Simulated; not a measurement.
Simulated powder pattern, Co Kα, λ = 1.79026 Å (kinematic, ideal powder, no thermal factors, no anomalous dispersion; the 30 strongest lines at most, above 1 %, up to 2θ = 90°):

| 2θ (°) | d (Å) | I/Imax (%) |
|---|---|---|
| 30.33 | 3.422 | 46 |
| 38.91 | 2.687 | 83 |
| 50.11 | 2.114 | 100 |
| 63.09 | 1.711 | 9.2 |
| 70.47 | 1.552 | 20 |
| 76.66 | 1.443 | 26 |
| 78.61 | 1.413 | 23 |
| 83.54 | 1.344 | 11 |

The pattern belongs to a structure relaxed with plane-wave PAW LDA.

Which compound is it?
A. HfB2, P6/mmm (Hf on 1a, B on 2d)
B. GeSe, Pnma (Ge on 4c, Se on 4c)
C. AlN, P6_3mc (Al on 2a, Al on 2b, N on 2a, N on 2b)

A, HfB2, P6/mmm (Hf on 1a, B on 2d)

Give the lattice parameters.

a = 3.103 Å, c = 3.422 Å.

The LDA relaxation kept the symmetry of its start; of distortions, only those at the zone centre were tested. No spin polarisation was allowed. Spin–orbit coupling is left out wherever it is not named.

Potentials: the later of the program's two PAW sets.
